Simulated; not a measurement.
HfSiO4 (zircon type, space group I4_1/amd)

Space group I4₁/amd, origin choice 1 (No. 141); a = b = 6.6464 Å, c = 6.0146 Å, α = β = γ = 90.00°

```csv
atom,site,symmetry,x,y,z
O,16h,.m.,0.3158,0.0000,0.0689
Si,4b,-4m2,0.0000,0.0000,0.5000
Hf,4a,-4m2,0.0000,0.0000,0.0000
```
(The calculation used a cell of 12 atoms; values per cell refer to that cell.)

The volume is varied about the relaxed value V₀ at fixed cell shape. The atoms relax within the cell's symmetry.

All values below come from PBE (plane waves to 420 eV, PAW, scalar-relativistic). k mesh 6×6×6 (Γ-centred), Fermi-Dirac smearing 0.05 eV. Energies are smeared free energies. Stress and pressure are positive under compression. HfSiO4 is run without spin polarisation. HfSiO4 was relaxed with its symmetry unable to fall. Relaxed HfSiO4 has the space group of a phase filed in the COD or a table of measured cells, and wasn't matched to it further. Spin-orbit coupling is left out, though Hf is heavy. The PAW data are the program's earlier set. ΔE is measured from the relaxed starting cell.

| V/V₀ | ΔE (eV/atom) | P (GPa) |
|---|---|---|
| 0.940 | ? | 15.3 |
| 0.950 | 0.0205 | 12.4 |
| 0.960 | ? | 9.7 |
| 0.970 | 0.0071 | 7.0 |
| 0.980 | 0.0031 | 4.6 |
| 0.990 | 0.0008 | 2.2 |
| 1.000 | 0.0000 | 0.0 |
| 1.010 | 0.0007 | -2.1 |
| 1.020 | 0.0029 | -4.1 |
| 1.030 | ? | -6.0 |
| 1.040 | 0.0111 | -7.8 |
| 1.050 | 0.0170 | -9.4 |
| 1.060 | ? | -11.0 |

### Question
Complete the blanks.

### Answer

- 0.940, ΔE (eV/atom): 0.0301
- 0.960, ΔE (eV/atom): 0.0129
- 1.030, ΔE (eV/atom): 0.0063
- 1.060, ΔE (eV/atom): 0.0241

(Under strain, the slope of the energy per volume gives the stress and its curvature an elastic modulus.)
